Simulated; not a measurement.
The elements of this relaxed trial crystal are hidden behind letters.

```
lattice vectors (Å)
  -1.3868    1.3868    2.4190
   1.3868   -1.3868    2.4190
   1.3868    1.3868   -2.4190
fractional positions
X 0.0066 0.0066 0.0000
Z 0.4214 0.4214 0.0000
```

Computed with DFT PBE, scalar-relativistic, plane waves, PAW. The final run on the 2-atom cell used 420 eV, a Γ-centred 22×22×22 mesh, 0.10 eV smearing and no spin polarisation.

```
Space group                                 : I4mm (No. 107)
Conventional cell                           : a = 2.774 Å, c = 4.838 Å
Volume per atom                             : 9.30 Å³
Density                                     : 4.36 g/cm³
Formation energy                            : −0.33 eV/atom
Gap on the 22×22×22 mesh of the 2-atom cell : 0 eV (a metal)
```

Energies are uncorrected and count from the elements' standard states at the same level.

Question: X is a d-block element of period 4 and Z is an s-block element of period 1. Which elements are they?

Answer: X = Ti, Z = H, so the formula is TiH. Density times volume gives a mean mass of 4.36 × 9.30/1.6605 = 24.4 u per atom, and this set has 24.4 u. Among the elements that the hints allow, only these give it. Around Ti lie 5 H at 2.00–2.01 Å and 4 Ti at 2.77 Å; H has 5 Ti at 2.00–2.01 Å.

A later test with randomly moved atoms came back to the same energy, though modes that don't fit the test's cell weren't probed. Another cell of the same search, in P4_2/mmc, lies 41 meV/atom lower, so this cell isn't the stable form at this level.

Wall times, where recorded: PBE single point (2 atoms), 12 s; PBE cell relaxation (3 runs, 2 to 4 atoms), 41 s to 2.4 min each. They ran on one thread of Intel Xeon at 2.5 GHz (Skylake/Cascade Lake). Launch command: `dft run input.yaml --threads 1 --pin off --max-ram 2560MiB --backend cpu --events-out ev --progress --plain --runs-dir out`. Each time covers all that its run computed. The hosts were shared, so the times are rough. The program was a development build.
